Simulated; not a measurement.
**TePb: computed property card**

TePb:
```yaml
crystal:
  lattice:
    - [0.00000, 3.66782, 3.66782]
    - [3.66782, 0.00000, 3.66782]
    - [3.66782, 3.66782, 0.00000]
  atoms:
    - { symbol: Pb, position: [0.00000, 0.00000, 0.00000] }
    - { symbol: Te, position: [0.25000, 0.25000, 0.25000] }
```

Space group F-43m (No. 216), zinc blende; conventional cell a = b = c = 7.336 Å, α = β = γ = 90.00°.

Method: the unnamed program at the PBE level (PAW). Geometry: relaxed at this level of theory. Other levels are named where they apply.

### Cell and energy

| Quantity | Value |
|---|---|
| Volume per atom | 49.34 Å³ |
| Density | 5.63 g/cm³ |
| Formation energy from the elements (no fitted shifts) | -0.22 eV/atom |

### Electronic structure

| Quantity | Value |
|---|---|
| Band gap | 0.64 eV (indirect) |
| Valence-band maximum | at W |
| Conduction-band minimum | at X (3 equivalent valleys) |
| Smallest direct gap on the standard path | 1.20 eV |
| Electron effective mass | 0.37, 0.37, 2.4 mₑ (principal values) |
| Hole effective mass | 0.47 mₑ (isotropic) |
| Gap with spin–orbit coupling | about 0.29 eV on the mesh and path |

### Mechanics

| Item | Value |
|---|---|
| Bulk modulus (Birch–Murnaghan fit) | 24.4 GPa |
| Pressure derivative B′ | 4.2 |

The start of the workflow was typed in or built on a structure type; neither database checked (COD, Materials Project) lists it. It is not the phase usual at ambient conditions (space group No. 225). Symmetry was held in the PBE relaxation; whether a distortion lowers the energy is not shown. The references are the lowest solids computed at this level, not always the standard phases. Scalar-relativistic: spin–orbit coupling is off unless named, which matters more the heavier the elements.

Potentials: the earlier of the program's two PAW sets.
